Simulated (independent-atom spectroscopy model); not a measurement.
# Li₄Mn₃FeB₄O₁₂: ion backscattering

Material: Li₄Mn₃FeB₄O₁₂, density 3.209 g/cm³ (from a DFT-relaxed cell). Calculated for a thin film: kinematic factor at the mean atomic weight, Rutherford cross section in the laboratory frame with L'Ecuyer screening, area = atoms × cross section. Energy loss, isotope splitting and nuclear resonances are left out, resolution is ideal, and atoms about as light as the ion give no peak.

Input settings:

```yaml
task: "rbs"
elements: ["Li", "Mn", "Fe", "B", "O"]
counts: [4, 3, 1, 4, 12]
density: 3.209   # g/cm^3
ion: "He"
ion_energy: 2.0   # MeV
scattering_angle: 150   # deg
```

Conditions: 2 MeV ⁴He ions, scattering angle 150°.

| energy (keV) | assignment | relative intensity | kinematic factor | cross section (b/sr) |
| --- | --- | --- | --- | --- |
| 169 | Li | 0.95 | 0.0844 | 0.00652 |
| 467 | B | 4.2 | 0.2334 | 0.0287 |
| 770 | O | 37.0 | 0.3848 | 0.0850 |
| 1523 | Mn | 100.0 | 0.7615 | 0.918 |
| 1530 | Fe | 36.1 | 0.7649 | 0.993 |

Q: How do the shares of the listed intensity compare with the atomic fractions?

A: Mn: 56.1 % of the intensity, 12.5 % of the atoms; O: 20.8 % of the intensity, 50.0 % of the atoms; Fe: 20.2 % of the intensity, 4.2 % of the atoms; B: 2.3 % of the intensity, 16.7 % of the atoms; Li: 0.5 % of the intensity, 16.7 % of the atoms. The Rutherford cross section grows roughly as Z².
